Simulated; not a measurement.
The relaxed structure here is a generated cell of MoRu: the first start was made by placing the elements on the sites of a structure type, and the end was not matched to a known phase here, so it may be hypothetical.

A relaxed structure of MoRu. Computed with PBEsol (plane waves to 420 eV, PAW, scalar-relativistic).

```cif
data_Mo2Ru2
_chemical_formula_sum 'Ru2 Mo2'
_space_group_name_H-M_alt 'P 1'
_space_group_IT_number 1
_cell_length_a 4.28162
_cell_length_b 4.28162
_cell_length_c 4.84223
_cell_angle_alpha 90.000
_cell_angle_beta 90.000
_cell_angle_gamma 120.000
loop_
_space_group_symop_operation_xyz
  'x, y, z'
loop_
_atom_site_label
_atom_site_type_symbol
_atom_site_fract_x
_atom_site_fract_y
_atom_site_fract_z
_atom_site_occupancy
Ru1 Ru 0.33333 0.66667 0.25000 1
Ru2 Ru 0.66667 0.33333 0.75000 1
Mo1 Mo 0.33333 0.66667 0.75000 1
Mo2 Mo 0.66667 0.33333 0.25000 1
```

Task: Find the space group and the Wyckoff positions (tolerance 0.01 Å).

Result: Space group P6₃/mmc (No. 194); a = b = 4.282 Å, c = 4.842 Å, α = β = 90.00°, γ = 120.00°

```csv
atom,site,symmetry,x,y,z
Ru,2c,-6m2,0.3333,0.6667,0.2500
Mo,2d,-6m2,0.6667,0.3333,0.2500
```

Task: Give the shortest distances between elements (the closest pairs, up to four, under 3.6 Å).

Result: Mo–Ru 2.42 Å; Ru–Ru 3.46 Å; Mo–Mo 3.46 Å.

- Volume per atom = 19.22 Å³
- Band gap = zero (metallic)
- Density of states at the Fermi level = about 0.92 states/eV/atom (0.05 eV Fermi–Dirac broadening, 13×13×10 k-mesh)

No spin polarisation in the result.

The run could not lose the symmetry of its start: the end is stationary, and may be a saddle point rather than a minimum.

All atoms sit on sites fixed by symmetry, so only the cell could relax.
